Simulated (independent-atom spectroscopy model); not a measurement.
X-ray reflectivity of B₄C / GaN

Model calculation of the specular X-ray reflectivity by Parratt recursion with Névot-Croce roughness and Henke factors; no beam divergence or background; θ is the grazing angle of incidence, not 2θ. Photon energy 10000 eV; layers from the top.

```csv
layer,density (g/cm³),thickness (nm),roughness of its top (nm)
B₄C,2.32,6.3,0.82
GaN,6.15,substrate,0.32
```

| θ (°) | log₁₀ R |
| --- | --- |
| 0.1 | 0.00 |
| 0.15 | 0.00 |
| 0.2 | -0.01 |
| 0.25 | -0.04 |
| 0.3 | -1.42 |
| 0.35 | -2.18 |
| 0.4 | -2.31 |
| 0.45 | -2.32 |
| 0.5 | -2.38 |
| 0.55 | -2.50 |
| 0.6 | -2.67 |
| 0.65 | -2.90 |
| 0.7 | -3.17 |
| 0.75 | -3.50 |
| 0.8 | -3.86 |
| 0.85 | -4.13 |
| 0.9 | -4.18 |
| 0.95 | -4.11 |
| 1 | -4.05 |
| 1.05 | -4.06 |
| 1.1 | -4.11 |
| 1.15 | -4.20 |
| 1.2 | -4.34 |
| 1.25 | -4.50 |
| 1.3 | -4.67 |
| 1.35 | -4.82 |
| 1.4 | -4.93 |
| 1.45 | -5.00 |
| 1.5 | -5.04 |
| 1.55 | -5.07 |
| 1.6 | -5.11 |
| 1.65 | -5.17 |
| 1.7 | -5.25 |
| 1.75 | -5.33 |
| 1.8 | -5.43 |
| 1.85 | -5.52 |
| 1.9 | -5.60 |
| 1.95 | -5.68 |
| 2 | -5.75 |
| 2.05 | -5.82 |

The reflectivity stays below one half from 0.3° on. Away from its ends the grid shows 1 minimum deeper than 0.02 in log₁₀ R, and log₁₀ R is -5.8 at 2.05°.
